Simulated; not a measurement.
Clean, relaxed (100) surface of InP, space group Fm-3m (No. 225) (top face towards +c; atoms held fixed, by place in the list: 1, 2):

```yaml
crystal:
  lattice:
    - [3.86019, 0.00000, 0.00000]
    - [0.00000, 3.86019, 0.00000]
    - [0.00000, 0.00000, 22.45913]
  atoms:
    - { symbol: In, position: [0.50000, 0.50000, 0.37847] }
    - { symbol: P, position: [0.00000, 0.00000, 0.37847] }
    - { symbol: In, position: [0.00000, 0.00000, 0.50047] }
    - { symbol: P, position: [0.50000, 0.50000, 0.49804] }
    - { symbol: In, position: [0.50000, 0.50000, 0.61633] }
    - { symbol: P, position: [0.00000, 0.00000, 0.62316] }
```

Computed with DFT PBEsol, scalar-relativistic, plane waves, PAW. Plane waves to 420 eV, a k mesh through Γ of 8×8×1 on the computed 6-atom cell and Gaussian smearing (0.10 eV); no spin polarisation. A dipole correction removes the field between periodic images along c.

F (atom) is adsorbed on the top face, one adsorbate per 14.9 Å², and relaxed from 3 starting sites (fractions of a and b). The adsorption energy is E(slab + adsorbate) − E(slab) − E(free adsorbate, spin-polarised where open-shell). Heights count from the highest slab atom after relaxation. Δφ is the top face's. Δp counts per cell along +c. Bonded neighbours lie within 1.25 times the sum of covalent radii (1.35 for H) and, on that scale, within 12 % of the closest. With the adsorbate the cell is lengthened along c to keep the vacuum.

```
                        start ends at E_ads (eV) height (Å) shortest contact  Δφ (eV)  Δp (e·Å)
      top (P) at (0.00, 0.00) (0.00, 0.00), 1 bonded neighbour (P), largest slab move 0.7 Å       -4.42        1.63        F–P 1.63 Å    +0.64    -0.086
 hollow (P-P) at (0.00, 0.50) (0.00, 0.50), 2 bonded neighbours (In)       -3.21        1.33       F–In 2.34 Å    +1.79    -0.181
bridge (In-P) at (0.75, 0.25) (0.00, 0.00), 1 bonded neighbour (P), largest slab move 0.7 Å       -4.42        1.63        F–P 1.63 Å    +0.65    -0.086
```


Each end is the local minimum or symmetric point that its start leads to. The slab is only 5.5 Å thick, so the energies aren't converged with thickness.

For at least one of the starts the bottom face's work function also shifts by over 0.1 eV: the slab is too thin to screen the adsorbate, so the work functions aren't converged with thickness.

Spin polarisation was left out, and a magnetic state may lie lower.

The reference crystal is the rock-salt form of InP, which isn't its usual structure.

Wall-clock times, where recorded: PBEsol cell relaxation (2 atoms), 14 s on 2 threads; PBEsol relaxation (4 runs, 6 to 7 atoms), 31 s to 2.3 min each on 2 threads; PBEsol single point, 2.4 min on 4 threads. They ran on various Arm Neoverse and Intel Xeon processors (where recorded). Each time covers all that its run computed. Some hosts were shared with other jobs. The program was a development build.
